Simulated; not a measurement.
TiAl3-type CmNi₃

Level of theory: DFT, PBEsol, scalar-relativistic, collinear spin; plane waves to 420 eV with PAW datasets, 12×12×12 k-mesh, Gaussian smearing of 0.05 eV. The datasets are the program's generated set soft_2.

```
CELL_PARAMETERS angstrom
-1.97940 1.97940 3.82261
1.97940 -1.97940 3.82261
1.97940 1.97940 -3.82261
ATOMIC_POSITIONS crystal
Cm 0.00000 0.00000 0.00000
Ni 0.50000 0.50000 0.00000
Ni 0.75000 0.25000 0.50000
Ni 0.25000 0.75000 0.50000
```

The cell came from substitution into a structure type; no database entry of this phase was matched, which doesn't show that none exists.

Magnetic state: ferromagnetic, site spin moments Cm 6.42; Ni 0.13 μB.

At this volume the pressure is -9.0 GPa, so the search was stopped short, and this level's equilibrium lies at a smaller volume.

Path: Γ–X–P–N–Γ–M–S | S0–Γ | X–R | G–M, with Γ = (0.000, 0.000, 0.000), X = (0.000, 0.000, 0.500), P = (0.250, 0.250, 0.250), N = (0.000, 0.500, 0.000), M = (0.500, 0.500, -0.500), S = (0.317, 0.683, -0.317), S0 = (-0.317, 0.317, 0.317), R = (-0.134, 0.134, 0.500), G = (0.500, 0.500, -0.134) in reciprocal vectors of the calculation's cell.

Is it a metal or an insulator, and if it has a gap, where are the band edges on this path?

A metal: bands cross the Fermi level.

Bands as a text map, energy in eV from the Fermi level (dashes), each leg drawn with the same width, + spin up, o spin down, # both:
```
  3.71 |       oo#oo    o  +   + o       o ++  o +    +oo   oooo  ooo +   o++
  3.43 |oooo+++o#ooooooo o+       ooo   o + ++++#     #  ooooo  +#++++     + 
  3.14 |   +  o+++     oo++    o#o   o o      +  o     +o   ++###++++    o   
  2.86 |+++ ooooo ++++++++       +#++ o  #ooo  +  oooo  +#++oo oo +       +oo
  2.57 |ooo#oo ++###++ #o     o +#ooo#oo#    oo +     + +ooo++   #o     ooo  
  2.29 |#ooo o#ooooooooo#oooooo#oo####++#####oooo###o#ooo###oo#o#oooooooooo##
  2.00 |###ooooooooooooooooooo#oooo####oooooo#oooooo#ooooo##ooo#ooooooooo##oo
  1.71 |o#####ooooooo      +##ooo###ooooooooooooo     ooo#oooo#o+        #ooo
  1.43 |ooo#####ooo########o     oooooo oooooo+         #ooo#+  o#    o##oooo
  1.14 |  +   #####oo    +o    o# +    +     o         # #  ##########+ +o   
  0.86 |  o   ooo         +o   +  o    o      o+      o     oo#    ++o       
  0.57 |     +   o#        +ooo         #      o+    o+ +      ##o   +  o    
  0.29 |   ##o     #        + +  #              o+ooo+  o        +###oo#     
  0.00 |oo----------#oo--######o#-ooooooo#ooo--+####+--o-ooo---------++##--oo
 -0.29 |++############+##  #######+++++++#############o##+++#####++++########
 -0.57 |##########o##############################+###++################ +####
 -0.86 |  o########################o #o o#+ +++++########o  #####o   #+##++  
 -1.14 |############################################+########################
 -1.43 |###++##########################ooo    oooooo#oo################o#o   
 -1.71 |###oo###################+++##+++++#######+++################## +o####
 -2.00 |+#########+++++++#####+####++##++++###############++###########++####
 -2.29 |#+#++# #####+++################oooo+++#######++##+#############o##+++
 -2.57 |#####+++++#oooo ++#++++##################   +##+####++++++++++#######
 -2.86 |+++#+#o  +++##++oo++++#+##++++#++++##++++++++o+#o+++         ++#+++##
 -3.14 |oo#+o++     + oo++  oo+ ++oooo#o        ooooo+ ++ooo           +o    
 -3.43 |++  +o     oo#++oooo++    +++++#oooooooo#####    +++          oo#oooo
 -3.71 |     +ooooo##ooo###+            ++####++#++++       ooooooooo#+#+++##
 -4.00 |      +++++++++++++ooo            ++++ o++          +++++++++  +o  ++
        Γ      X      P      N      Γ      M      SS       ΓX      RG       M
```

Without a U the 5f levels of Cm lie too near the Fermi level, so their share of the states there, and what hangs on it, is overstated. These numbers lack spin–orbit coupling. The run wasn't fully tested for a lower electronic state. Site moments are of spin, integrated over atomic spheres. No antiparallel order was tried.

Cost: the run behind this (4 atoms in its input, 2 SCF iterations) took 36 s of wall time on 4 threads (processor not recorded). The program was a development build.
